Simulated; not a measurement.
Polymorphs and borrowed structures of Na₂ZrS₃

Na₂ZrS₃ was placed in 9 structures, taken from a database of computed structures, borrowed from other compounds or built from prototypes, and relaxed with PBEsol and then r2SCAN+rVV10 in a PAW code, symmetry kept. Energies are static, from a final single point; gaps are the least over its mesh and special points. Computed values for non-magnetic cells; some structures come from databases, others from prototypes and may be hypothetical.

```tsv
start	ends in	volume (Å³/atom)	energy, r2SCAN+rVV10 (meV/atom)	gap, r2SCAN+rVV10 (eV)	shaken (PBEsol)
Li2TiO3 type (No. 71)	Immm	20.14	63	1.05	falls 11 meV
Cu2GeS3 type (No. 44)	Imm2	27.90	247	2.83	falls 50 meV
database cell C2/m (12 atoms)	C2/m	20.68	0	2.11	not tested
K2NaCl3 type (No. 164)	P-3m1	20.77	281	metal	returns (6 atoms)
Li2GaCu3 type (No. 166)	R-3m	22.46	343	0.40	falls 79 meV
Sr2PdO3 type (No. 71)	Immm	22.75	578	metal	falls 466 meV
Ca2ZnGa3 type (No. 8)	Cm	25.32	239	2.48	falls 45 meV
Sn2GeTe3 type (No. 164)	P-3m1	20.77	281	metal	returns (6 atoms)
Mg2SiNi3 type (No. 166)	R-3m	22.46	343	0.40	falls 250 meV
```
Energies count from the lowest cell; the last column tells what a randomly displaced small cell does when relaxed without symmetry, which tests only the distortions that fit it.

Of the symmetric cells the lowest is the one started from database cell C2/m (12 atoms), which ends in C2/m (No. 12), 63 meV an atom below the next (Li2TiO3 type (No. 71)). Other structures, not tried here, could lie lower.

The start from Sn2GeTe3 type (No. 164) relaxes into the same structure as K2NaCl3 type (No. 164). The start from Li2GaCu3 type (No. 166) relaxes into the same structure as Mg2SiNi3 type (No. 166). The falls are PBEsol's, in meV an atom on the shaken cell's own mesh; a cell that falls isn't a minimum, and its place in the table may change once it distorts.

The cells in order of energy (the first three):
- database cell C2/m (12 atoms): C2/m, 20.68 Å³ an atom. Na is surrounded by 6 S at 2.78–2.94 Å; Na is surrounded by 6 S at 2.79–2.80 Å; Na is surrounded by 6 S at 2.73–2.92 Å; Zr is surrounded by 6 S at 2.57–2.59 Å; S is surrounded by 2 Zr at 2.59 Å and 4 Na at 2.73–2.85 Å; S is surrounded by 2 Zr at 2.57–2.58 Å and 4 Na at 2.78–2.94 Å.
- Li2TiO3 type (No. 71): Immm, 20.14 Å³ an atom. Na is surrounded by 6 S at 2.67–2.91 Å; Zr is surrounded by 6 S at 2.58–2.65 Å; S is surrounded by 2 Zr at 2.65 Å and 4 Na at 2.81 Å; S is surrounded by 2 Zr at 2.58 Å and 4 Na at 2.67–2.91 Å.
- Ca2ZnGa3 type (No. 8): Cm, 25.32 Å³ an atom. Around Na lie 4 S at 2.77–2.84 Å; around Na lie 5 S at 2.76–3.08 Å; around Zr lie 4 S at 2.33–2.50 Å; around S lie 1 Zr at 2.35 Å and 4 Na at 2.77–2.84 Å; around S lie 2 Zr at 2.50 Å and 2 Na at 3.08 Å; around S lie 1 Zr at 2.33 Å and 3 Na at 2.76–2.77 Å.

The lowest symmetric cell:
```
CELL_PARAMETERS angstrom
3.31581 -5.74661 0.00048
3.31581 5.74661 0.00048
-2.23479 0.00000 6.51030
ATOMIC_POSITIONS crystal
Na 0.34219 0.65781 0.50000
Na 0.65781 0.34219 0.50000
Na 0.50000 0.50000 0.00000
Na 0.00000 0.00000 0.50000
Zr 0.16825 0.83175 0.00000
Zr 0.83175 0.16825 0.00000
S 0.21588 0.21588 0.22352
S 0.78412 0.78412 0.77648
S 0.57559 0.93551 0.22463
S 0.42441 0.06449 0.77537
S 0.06449 0.42441 0.77537
S 0.93551 0.57559 0.22463
```

Wall-clock times with 6 to 12 atoms in the input: r2SCAN+rVV10 single point (9 runs), 7.9 s to 2.9 min each; r2SCAN+rVV10 relaxation (9 runs), 24 s to 9.8 min each; PBEsol relaxation (17 runs), 4.8 s to 20 min each. They ran on 2 to 4 threads of various AMD EPYC, Arm Neoverse and Intel Xeon processors. Launch command of the longest: `dft run input.yaml --threads 2 --pin off --max-ram 2211MiB --backend cpu --events-out ev --progress --plain --runs-dir out`. Each time covers all that its run computed. The hosts were shared with other jobs. The program was a development build.
